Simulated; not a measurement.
A starting guess for BaSi$_{2}$:

```
CELL_PARAMETERS angstrom
      0.00000     3.74798     3.74798
      3.74798     0.00000     3.74798
      3.74798     3.74798     0.00000
ATOMIC_POSITIONS crystal
  Ba 0.00000 0.00000 0.00000
  Si 0.25000 0.25000 0.25000
  Si 0.75000 0.75000 0.75000
```

**Question.** What pressure does PBE (plane waves, PAW) find here?

**Answer.** -2.0 GPa.

**Question.** Cell and atoms are relaxed under the start's symmetry. What changes?

**Answer.** The volume shrinks by 8.2 % and the energy changes by -20 meV/atom; space group Fm-3m. Structure at the end of this first relaxation, on a coarse k-mesh:
```
CELL_PARAMETERS angstrom
      0.00000     3.64247     3.64247
      3.64247     0.00000     3.64247
      3.64247     3.64247     0.00000
ATOMIC_POSITIONS crystal
  Ba 0.00000 0.00000 0.00000
  Si 0.25000 0.25000 0.25000
  Si 0.75000 0.75000 0.75000
```

A made-up cell: these elements were put on the sites of a structure type; neither database checked (COD, Materials Project) lists it. COD files the formula under space group No. 62, 191, so this cell is another polymorph or a model. Whether it is the stable phase at ambient conditions was not checked. Symmetry was held in the PBE relaxation; its stability against distortions is not shown here. Spin–orbit coupling is left out wherever it is not named.

Potentials: the later of the program's two PAW sets.
